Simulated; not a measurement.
H$_{4}$NF:
```xyz
12
Lattice="4.4201 0.0000 0.0000 -2.2101 3.8279 0.0000 0.0000 0.0000 7.1342" Properties=species:S:1:pos:R:3 pbc="T T T"
H      2.2101     0.2946     6.5856
H      0.8499     2.0613     3.0185
H      3.0599     1.7667     6.5856
H      0.0000     3.5333     3.0185
H      1.3602     1.7667     6.5856
H     -0.8499     2.0613     3.0185
H      0.0000     2.5520     1.6339
H      2.2101     1.2760     5.2010
N      0.0000     2.5520     2.6741
N      2.2101     1.2760     6.2412
F      0.0000     2.5520     7.1133
F      2.2101     1.2760     3.5462
```

Relaxed with r²SCAN+D4.

Problem. Give charges and volumes of the independent atoms from Bader basins, plane-wave PAW r²SCAN+D4.

Solution. 

```
atom  Bader charge (e)  Bader volume (Å³)
----  ----------------  -----------------
H1               +0.52                2.4
H7               +0.52                2.4
N9               -1.28               17.5
F11              -0.82               18.2
```

Summed over all atoms, these volumes fall well short of the cell volume of 120.7 Å³: part of the cell is assigned to no atom, so they are not space-filling basins.

Space group P6_3mc. The first step of the workflow began from a Materials Project structure, measured or hypothetical; the Crystallography Open Database files this formula in space group No. 186, but the cells were not matched. Its standing as an ambient phase is unchecked. The cell was relaxed with r²SCAN+D4 under the symmetry of its start; phonons on a q-mesh show no instability.

Potentials: the later of the program's two PAW sets.
